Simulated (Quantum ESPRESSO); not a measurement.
## Band energies of Cs₂NaAlH₆

```xyz
10
Lattice="0.0000 4.3130 4.3130 4.3130 0.0000 4.3130 4.3130 4.3130 0.0000" Properties=species:S:1:pos:R:3 pbc="T T T"
H      6.8252     4.3130     4.3130
H      1.8007     4.3130     4.3130
H      4.3130     6.8252     4.3130
H      4.3130     1.8007     4.3130
H      4.3130     4.3130     6.8252
H      4.3130     4.3130     1.8007
Na     4.3130     4.3130     4.3130
Al     0.0000     0.0000     0.0000
Cs     2.1565     2.1565     2.1565
Cs     6.4694     6.4694     6.4694
```

PBEsol (Quantum ESPRESSO, PseudoDojo norm-conserving, 88 Ry, no spin-orbit coupling); path ΓXWKΓLUWLK,UX; energies in eV from the valence-band maximum.

```
k (1/Å)  point  band 14  band 15  band 16  band 17  band 18  band 19  band 20  band 21
-------  -----  -------  -------  -------  -------  -------  -------  -------  -------
0.00         Γ    -2.41    -2.41    -2.41    -0.45    -0.45     1.95     5.69     5.69
0.49              -2.62    -1.80    -1.80    -0.80    -0.13     3.87     4.24     4.90
0.73         X    -2.56    -1.58    -1.58    -1.06     0.00     3.58     4.50     4.78
0.73         W    -2.05    -2.05    -1.62    -0.94    -0.23     4.19     4.19     4.66
0.99         K    -2.29    -1.81    -1.67    -0.93    -0.19     3.83     4.49     4.79
1.18              -2.13    -2.02    -1.87    -0.65    -0.36     3.69     4.77     4.84
1.57              -2.43    -2.34    -2.29    -0.44    -0.41     2.30     5.15     5.48
1.76         Γ    -2.41    -2.41    -2.41    -0.45    -0.45     1.95     5.69     5.69
1.92              -2.41    -2.35    -2.35    -0.43    -0.43     2.19     5.24     5.71
2.23              -2.31    -2.01    -2.01    -0.41    -0.41     3.24     4.02     5.51
2.39         L    -2.27    -1.92    -1.92    -0.43    -0.43     3.32     3.82     5.52
2.61              -2.19    -1.96    -1.83    -0.64    -0.35     3.70     4.06     5.03
2.84         U    -2.29    -1.81    -1.67    -0.93    -0.19     3.83     4.49     4.79
2.84         W    -2.05    -2.05    -1.62    -0.94    -0.23     4.19     4.19     4.66
3.09              -2.16    -1.99    -1.79    -0.69    -0.33     3.81     4.10     4.85
3.35         L    -2.27    -1.92    -1.92    -0.43    -0.43     3.32     3.82     5.52
3.57              -2.19    -1.96    -1.83    -0.64    -0.35     3.70     4.06     5.03
3.80         K    -2.29    -1.81    -1.67    -0.93    -0.19     3.83     4.49     4.79
3.80         U    -2.29    -1.81    -1.67    -0.93    -0.19     3.83     4.49     4.79
4.05         X    -2.56    -1.58    -1.58    -1.06     0.00     3.58     4.50     4.78
```

The PBEsol gap is indirect, 1.95 eV, from X to Γ; the smallest direct gap is 2.40 eV.

Geometry of the Materials Project entry, not relaxed at this level.

The structure is a Materials Project entry; no match was found in the copy of COD used, and its stability was not checked.
